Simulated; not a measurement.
# Formation energy of RaCu3 in the BiF3-type structure

Computed with an electronic-structure code (plane waves, PAW, 600 eV cutoff): PBE, scalar-relativistic, no spin polarisation, Γ-centred 8×8×8 mesh, 0.05 eV Gaussian smearing. The datasets are the program's generated set soft_2.

The start was a prototype's sites filled with these elements, not a measured cell.

The structure is cubic, space group Fm-3m (No. 225). Conventional cell: a = 7.227 Å, b = 7.227 Å, c = 7.227 Å, α = 90.00°, β = 90.00°, γ = 90.00°. Ra (site symmetry m-3m) is surrounded by 8 Cu at 3.13 Å. Cu (site symmetry m-3m) has 8 Cu at 3.13 Å as nearest neighbours. Around Cu (site symmetry -43m) lie 4 Ra at 3.13 Å and 4 Cu at 3.13 Å. (Shells end 15 % past the nearest neighbour.)

The elements were computed in their standard states with the same datasets, cutoff and functional (metals past bismuth relaxed, though not below 94.5 % of their measured volumes, the rest of the way estimated from pressure and bulk modulus). Absolute energies hang on the potentials; compare differences alone.

Energy of the relaxed cell (4 atoms, smearing extrapolated to zero): -35231.558 eV. Elements, in eV/atom: Ra -15358.192, Cu -6625.178.

Question: What is the formation energy?

Answer: [-35231.558 − (1 × -15358.192 + 3 × -6625.178)] / 4 = 0.54 eV/atom, or 52 kJ per mole of atoms.

The value is for 0 K, without zero-point energy. A positive value means that this structure is unstable even against the elements at this level.

With 77 valence electrons in the calculation's cell and no magnetic order, the bands, two electrons each, can't all be full or empty: band theory demands a metal. (Only strong correlation, outside this picture, could make a Mott insulator of it.)

No spin–orbit coupling, a notable omission for heavy elements.

Timing: 8 of the runs behind this (PBE single point; inputs of 4 atoms) took 17 to 62 s of wall time each (median 19 s), on 2 threads (processor not recorded). The program was a development build.
